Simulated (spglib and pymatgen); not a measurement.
**BaS3 in P-42₁m**

```cif
data_Ba2S6
_chemical_formula_sum 'Ba2 S6'
_space_group_name_H-M_alt 'P-421m'
_space_group_IT_number 113
_space_group_name_Hall 'P -4 2ab'
_cell_length_a 6.95196
_cell_length_b 6.95196
_cell_length_c 4.21601
_cell_angle_alpha 90.000
_cell_angle_beta 90.000
_cell_angle_gamma 90.000
loop_
_atom_site_label
_atom_site_type_symbol
_atom_site_symmetry_multiplicity
_atom_site_Wyckoff_symbol
_atom_site_fract_x
_atom_site_fract_y
_atom_site_fract_z
_atom_site_occupancy
Ba1 Ba 2 a 0.00000 0.00000 0.00000 1
S1 S 4 e 0.32212 0.17788 0.47519 1
S2 S 2 c 0.50000 0.00000 0.21151 1
```

**Question.** Do the factor-group analysis of the Γ-point phonons.

**Answer.** Point group -42m, 8 atoms in the primitive cell, 24 modes. Γ = 3A1 + A2 + 2B1 + 4B2 + 7E. Acoustic: B2 + E. IR active: 3B2 + 6E. Raman active: 3A1 + 2B1 + 3B2 + 6E. Silent: A2. (Labels as in phonopy's character tables, standard setting.)

**Question.** Can this crystal be polar, piezoelectric or chiral, and how many independent tensor components has it?

**Answer.** Point group: -42m
Centre of inversion: no
Chiral (Sohncke) group: no
Spontaneous polarisation: forbidden
Dielectric tensor: 2 independent; non-zero ε11, ε22, ε33
Piezoelectric tensor: 2 independent; non-zero d14, d25, d36
Elastic tensor: 6 independent; non-zero C11, C12, C13, C22, C23, C33, C44, C55, C66

(Cartesian frame: a along x, b in the xy plane; Voigt indices.)

Coordinates from mp-239 of the Materials Project (computed, not measured). By spglib and pymatgen, symprec 0.01 Å.
